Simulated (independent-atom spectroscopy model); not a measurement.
Calculated for a thin film: kinematic factor at the mean atomic weight, Rutherford cross section in the laboratory frame with L'Ecuyer screening, area = atoms × cross section. Energy loss, isotope splitting and nuclear resonances are left out, resolution is ideal, and atoms about as light as the ion give no peak. Conditions: 2 MeV ⁴He ions, scattering angle 120°.

**Question.** Which composition gives this spectrum?

```
energy (keV)  relative intensity
        1801                36.9
        1820                83.0
        1886               100.0
```

In this model the signal per atom, relative to the largest, is 0.369 for the peak at 1801, 0.415 for the peak at 1820, 1.00 for the peak at 1886.

A. TlInTe₂
B. Tl₂InTe₂
C. Tl₂In₃Te₄
D. Tl₂In₃Te₃

**Answer.** A. Assignments: 1801 In, 1820 Te, 1886 Tl. Intensity over signal per atom gives In 36.9/0.369 ≈ 100, Te 83.0/0.415 ≈ 200, Tl 100.0/1.00 ≈ 100, in the ratio 1 : 2 : 1.
